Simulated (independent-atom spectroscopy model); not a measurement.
Peak areas are calculated for a homogeneous solid (computed cross sections, dipole angular factors, TPP-2M paths, tabulated binding energies of the elements, no chemical shifts). The TPP-2M gap parameter is set to 0, which shortens the paths if the solid is an insulator. Listed are full shells bound by more than 14 eV, with kinetic energy above 150 eV and area above 1 % of the strongest (a doublet is listed only if both partners pass the cuts on binding and kinetic energy, and then whole if its stronger partner passes 1 %); Auger lines and the 2s levels of N, O and F are left out, and shallow levels are bands in real solids. Conditions: photon energy 1486.7 eV, 45° between source and analyser; density 4.46 g/cm³.

Question: Which composition gives this spectrum?

```tsv
binding energy (eV)	relative intensity
58.9	17.4
59.9	9.1
72.6	19.8
101.0	10.2
117.8	23.3
778.1	100.0
793.2	51.1
925.1	31.2
```

In this model the signal per atom, relative to the largest, is 1.00 for the peak at 778.1, 0.0934 for the peak at 117.8.

A. Al₅Co₂
B. Al₉Co₂
C. Al₁₀Co
D. Al₃Co₂

Answer: A. Assignments: 58.9 Co 3p3/2, 59.9 Co 3p1/2, 72.6 Al 2p, 101.0 Co 3s, 117.8 Al 2s, 778.1 Co 2p3/2, 793.2 Co 2p1/2, 925.1 Co 2s. Intensity over signal per atom gives Co 100.0/1.00 ≈ 100, Al 23.3/0.0934 ≈ 250, in the ratio 2 : 5.
